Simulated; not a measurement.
AuBr:
```
AuBr
1.0
   -3.41685     3.41685     4.41704
    3.41685    -3.41685     4.41704
    3.41685     3.41685    -4.41704
Au Br
4 4
Direct
  0.87500   0.12500   0.75000
  0.87500   0.62500   0.75000
  0.37500   0.12500   0.25000
  0.87500   0.12500   0.25000
  0.31430   0.31430   0.00000
  0.06430   0.56430   0.50000
  0.43570   0.93570   0.50000
  0.68570   0.68570   0.00000
```

Relaxed with LDA.

Task: Decompose the optical modes at the zone centre into irreducible representations, and say which are infrared and Raman allowed.

Result: Point group 4/mmm: Γ_opt = A1g + A1u + 2A2u + B1g + B1u + 3B2u + 2Eg + 4Eu. Infrared: A2u, Eu. Raman: A1g, B1g, Eg.

Task: Assign frequencies (DFPT, DFT-LDA with PAW potentials; without the LO–TO term).

Result: Eu 22i, B2u 11, A1u 18, Eu 38, B1u 42, A2u 48, B2u 61, Eu 68, Eg 81, Eg 194, B1g 198, A1g 205, Eu 245, A2u 247, B2u 254 cm⁻¹.

Subscripts of B labels follow the axes of the standard setting.

Space group I4_1/amd. The workflow started from an entry of the Crystallography Open Database (COD), which files this formula under 2 space groups. Its standing as an ambient phase is unchecked. Symmetry was held in the LDA relaxation; phonons show weakly imaginary modes. Scalar-relativistic: spin–orbit coupling is off unless named, which matters more the heavier the elements.

Potentials: the later of the program's two PAW sets.
